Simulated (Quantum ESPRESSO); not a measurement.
## Band energies of SnF₄

```
SnF4
1.0
   -2.06795     2.06795     4.04558
    2.06795    -2.06795     4.04558
    2.06795     2.06795    -4.04558
F Sn
4 1
Direct
  0.76484   0.76484   0.00000
  0.23516   0.23516   0.00000
  0.50000   0.00000   0.50000
  0.00000   0.50000   0.50000
  0.00000   0.00000   0.00000
```

PBEsol (pw.x of Quantum ESPRESSO, ONCV potentials, with spin-orbit coupling); path ΓXYSΓZS1NPY1Z,XP; energies in eV from the valence-band maximum.

| k (1/Å) | point | band 42 | band 43 | band 44 | band 45 | band 46 | band 47 | band 48 | band 49 |
|---|---|---|---|---|---|---|---|---|---|
| 0.00 | Γ | -0.20 | 3.08 | 3.08 | 11.37 | 11.37 | 11.87 | 11.87 | 12.34 |
| 0.21 |  | -0.22 | 3.38 | 3.38 | 11.34 | 11.34 | 11.67 | 11.67 | 12.27 |
| 0.64 |  | -0.23 | 5.23 | 5.23 | 9.60 | 9.60 | 10.51 | 10.51 | 11.73 |
| 0.86 |  | -0.11 | 6.43 | 6.43 | 8.66 | 8.66 | 9.61 | 9.61 | 11.14 |
| 1.07 | X | 0.00 | 7.21 | 7.21 | 8.24 | 8.24 | 8.98 | 8.98 | 10.93 |
| 1.07 | Y | -0.02 | 6.26 | 6.26 | 9.13 | 9.13 | 9.60 | 9.60 | 10.85 |
| 1.45 |  | -0.16 | 5.37 | 5.37 | 9.48 | 9.48 | 10.77 | 10.77 | 11.51 |
| 1.64 | S | -0.20 | 5.26 | 5.26 | 9.52 | 9.52 | 10.78 | 10.78 | 11.93 |
| 2.02 |  | -0.47 | 4.87 | 4.87 | 9.61 | 9.61 | 11.65 | 11.65 | 12.03 |
| 2.40 |  | -0.25 | 3.32 | 3.32 | 11.29 | 11.29 | 11.83 | 11.83 | 12.23 |
| 2.59 | Γ | -0.20 | 3.08 | 3.08 | 11.37 | 11.37 | 11.87 | 11.87 | 12.34 |
| 2.98 |  | -0.16 | 3.66 | 3.66 | 10.47 | 10.47 | 12.11 | 12.11 | 12.54 |
| 3.37 | Z | -0.13 | 4.12 | 4.12 | 10.13 | 10.13 | 12.33 | 12.33 | 12.41 |
| 3.56 |  | -0.14 | 4.26 | 4.26 | 10.20 | 10.20 | 11.62 | 11.62 | 12.44 |
| 3.93 | S1 | -0.20 | 5.26 | 5.26 | 9.52 | 9.52 | 10.78 | 10.78 | 11.93 |
| 4.15 |  | -0.30 | 5.47 | 5.47 | 9.10 | 9.10 | 11.13 | 11.13 | 11.84 |
| 4.37 | N | -0.41 | 5.53 | 5.53 | 8.93 | 8.93 | 11.37 | 11.37 | 11.84 |
| 4.52 |  | -0.35 | 5.60 | 5.60 | 8.90 | 8.90 | 11.27 | 11.27 | 11.64 |
| 4.82 |  | -0.16 | 6.26 | 6.26 | 8.70 | 8.70 | 10.01 | 10.01 | 11.08 |
| 4.97 |  | -0.11 | 6.82 | 6.82 | 8.55 | 8.55 | 9.21 | 9.21 | 10.93 |
| 5.13 | P | -0.09 | 7.20 | 7.20 | 8.35 | 8.35 | 8.88 | 8.88 | 10.87 |
| 5.29 |  | -0.05 | 7.02 | 7.02 | 8.47 | 8.47 | 8.99 | 8.99 | 10.89 |
| 5.61 | Y1 | -0.02 | 6.26 | 6.26 | 9.13 | 9.13 | 9.60 | 9.60 | 10.85 |
| 5.74 |  | -0.05 | 5.69 | 5.69 | 9.71 | 9.71 | 10.15 | 10.15 | 10.76 |
| 6.00 |  | -0.10 | 4.73 | 4.73 | 10.37 | 10.37 | 10.96 | 10.96 | 11.37 |
| 6.27 |  | -0.13 | 4.19 | 4.19 | 10.16 | 10.16 | 11.93 | 11.93 | 12.38 |
| 6.40 | Z | -0.13 | 4.12 | 4.12 | 10.13 | 10.13 | 12.33 | 12.33 | 12.41 |
| 6.40 | X | 0.00 | 7.21 | 7.21 | 8.24 | 8.24 | 8.98 | 8.98 | 10.93 |
| 6.53 |  | -0.01 | 7.21 | 7.21 | 8.27 | 8.27 | 8.96 | 8.96 | 10.91 |
| 6.79 | P | -0.09 | 7.20 | 7.20 | 8.35 | 8.35 | 8.88 | 8.88 | 10.87 |

The PBEsol gap is indirect, 3.08 eV, from X to Γ; the smallest direct gap is 3.29 eV.

Geometry relaxed with PBE+D3(BJ).
